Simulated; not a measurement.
BeSnN2:
```
BeSnN2
1.0
    1.64552     0.95004     5.25472
   -1.64552     0.95004     5.25472
    0.00000    -1.90008     5.25472
Sn Be N
1 1 2
Direct
  0.50000   0.50000   0.50000
  0.00000   0.00000   0.00000
  0.90299   0.90299   0.90299
  0.09701   0.09701   0.09701
```

Cartesian axes are those of the cell as given.

**Question.** Give the high-frequency dielectric tensor and the Born effective charge tensors of the independent atoms from DFPT, DFT-PBEsol with PAW potentials.

**Answer.** 
ε∞:
```
6.51  0.00  0.00
0.00  6.51  0.00
0.00  0.00  5.81
```
Z* of atom 1 (Sn), rows: field, columns: displacement, in e:
```
4.58  0.00  0.00
0.00  4.58  0.00
0.00  0.00  2.82
```
Z* of atom 2 (Be), rows: field, columns: displacement, in e:
```
0.87  0.00  0.00
0.00  0.87  0.00
0.00  0.00  2.93
```
Z* of atom 3 (N), rows: field, columns: displacement, in e:
```
-2.73   0.00   0.00
 0.00  -2.73   0.00
 0.00   0.00  -2.88
```

Space group R-3m. The start of the workflow was typed in or built on a structure type; neither database checked (COD, Materials Project) lists it. Whether it is the stable phase at ambient conditions was not checked. The PBEsol relaxation kept the symmetry of its start; whether a distortion lowers the energy is not shown. Spin–orbit coupling is left out wherever it is not named.

Potentials: the earlier of the program's two PAW sets. The files were generated under PBE; for other functionals the program regenerates the frozen cores, and for LDA and PBEsol the local potential too.
